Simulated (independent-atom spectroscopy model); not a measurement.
Calculated: angle-resolved photoelectron peak ratio of a uniform film on a substrate, with effective attenuation lengths from TPP-2M inelastic mean free paths (nominal band gaps) corrected for elastic scattering by the single-scattering albedo, Dirac-Hartree-Slater cross sections, magic-angle geometry in the dipole approximation. Angles are from the surface normal. Film NbN (7.69 g/cm³) on Si (2.33 g/cm³), photon energy 9251.7 eV, peaks Nb 2p3/2 (film) and Si 1s (substrate).

Attenuation lengths: 7.43 nm for the film peak in the film, 7.94 nm for the substrate peak in the film and 12.1 nm in the substrate.

Q: The model is R = R∞·[1 − exp(−d/(L_f cos θ))]/exp(−d/(L_s cos θ)), with L_f and L_s the lengths of the film and substrate peaks in the film, and R∞ = 1.438 the ratio of the two bulk signals. How thick is the film?

```csv
emission angle (°),film/substrate ratio
0,0.486
10,0.495
20,0.522
30,0.574
40,0.662
45,0.728
50,0.817
55,0.940
```

A: d = 2.2 nm. At normal emission 1 − exp(−d/L_f) = 0.256 and exp(−d/L_s) = 0.758, which gives R ≈ 0.486.
